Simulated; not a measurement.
Input file of a DFT run on AcSb with the program:

```yaml
crystal:
  lattice:
    - [2.1993995186, -6.2298562468, 0.0]
    - [2.1993995186, 6.2298562468, 0.0]
    - [0.0, 0.0, 5.1052872673]
  atoms:
    - { symbol: Ac, position: [0.8767185237, 0.1232814763, 0.25] }
    - { symbol: Ac, position: [0.1232814763, 0.8767185237, 0.75] }
    - { symbol: Sb, position: [0.6122950946, 0.3877049054, 0.25] }
    - { symbol: Sb, position: [0.3877049054, 0.6122950946, 0.75] }
basis:
  ecutwfc: 600
  ecutrho_ratio: 5
kpoints:
  mp_grid: { grid: [8, 8, 6] }
  band_path:
    path:
      - [[0.0, 0.0, 0.0], [-0.5, 0.5, 0.0], [-0.28115962, 0.71884038, 0.0]]
      - [[0.28115962, 0.28115962, 0.0], [0.0, 0.0, 0.0], [0.0, 0.0, 0.5], [0.28115962, 0.28115962, 0.5]]
      - [[-0.28115962, 0.71884038, 0.5], [-0.5, 0.5, 0.5], [-0.5, 0.5, 0.0]]
      - [[0.0, 0.0, 0.0], [0.0, 0.5, 0.0], [0.0, 0.5, 0.5], [0.0, 0.0, 0.5], [-0.5, 0.5, 0.5]]
    npoints: 14
hamiltonian:
  xc: pbesol
scf:
  occupations: { method: gaussian, width: 0.05 }
  n_extra_bands: 21
output:
  forces: true
  stress: true
  eigenvalues: true
  populations: true
  hubbard: { sites: [{ species: Ac, l: f }] }
  dos: { projected: true, de: 0.02, nscf_kmesh: { grid: [12, 12, 9] } }
  bader: false
```

The cell came from substitution into a structure type; whether the compound takes it is for experiment to say.

Question: Predict the main results.

Answer: Pressure 0.0 GPa, gap on the mesh zero (metallic), largest force component 0.007 eV/Å (PBEsol, scalar-relativistic).

Output, machine lines left out:

```
scf.n_extra_bands = 21 over 36 filled bands (N_el = 72.0): the run solves 57 bands
Pseudopotentials: kind: paw
Pseudopotential: Ac, paw, valence charge 21, recommended cutoff 590 eV (normal), Ac.paw
Pseudopotential: Sb, paw, valence charge 15, recommended cutoff 420 eV (normal), Sb.paw
Crystal: 4 atoms, lattice volume = 139.905 Å³
Basis set: ecut = 600 eV, 4705 PW (Γ), exchange–correlation on 120×120×96 points (8 copies of the dense FFT grid, shifted against one another)
Bands: 57, of which v1, the nominal top of the filled ones, is band 36 counted from 1 (35 counted from 0)
Symmetry: 8 space group operations
Space group: Cmcm (ITA 63), of the structure as read, at distance tolerance 5.2e-5 Å
k-points: 84 of 384
Initial density: superposition of atomic densities (chi_scale 0.1, normalization cell, long waves kept (reshape's long-wave potential 0.00 eV rms))
Initial wavefunctions: pseudopotential atomic-orbital guess
Functional: x = pbesol(κ = 0.804, μ = 0.12346), c = pbesol(β = 0.046)
```

SCF trace (energy estimate counted from the last row):
```tsv
iteration	ΔE (eV)	density residual (eV)
1	-1.745	5.08e0
2	-0.405	1.26e0
3	-4.1e-03	3.19e-2
4	-2.2e-04	2.90e-3
5	-2.0e-04	7.22e-4
6	-7.0e-05	1.52e-5
7	0.000	7.47e-7
8	0.000	3.24e-8
```

```
SCF 1 converged in 8 iterations: F = -44537.326381 eV  dr2 = 3.24e-8
NSCF: frozen V_eff on 158 k-points
NSCF: frozen V_eff on 215 k-points
SCF converged after 8 iterations
Free energy (F): -44537.326381 eV
E sigma→0 (E₀):  -44537.326105 eV
Entropy (-TS):   -0.000552 eV (-0.138 meV/atom)
Fermi energy:    12.078265 eV
--- Forces (eV/Å), atoms counted from 1 ---
  atom   1  Ac     0.00000000     0.00688583     0.00000000
  atom   2  Ac     0.00000000    -0.00688583     0.00000000
  atom   3  Sb     0.00000000     0.00255691     0.00000000
  atom   4  Sb     0.00000000    -0.00255691     0.00000000
--- Stress (GPa, compression-positive) ---
       -0.001661       0.000000       0.000000
        0.000000      -0.002118       0.000000
        0.000000       0.000000       0.003906
  P = ⅓ Tr σ = 0.0000 GPa (0.000 kbar)
--- Löwdin populations: 4 sites ---
  site symbol       q [e]
     0     Ac     21.0496
     1     Ac     21.0496
     2     Sb     14.9222
     3     Sb     14.9222
--- Occupation matrices: 2 shells (Löwdin-built; ε = 2.00e-2, provisional) ---
  Ac0 f_5F -      Tr n = 0.2190  λ = 0.018 0.025 0.026 0.028 0.035 0.037 0.051
  Ac1 f_5F -      Tr n = 0.2190  λ = 0.018 0.025 0.026 0.028 0.035 0.037 0.051
```

Spin–orbit coupling, which matters for such heavy elements, is left out.
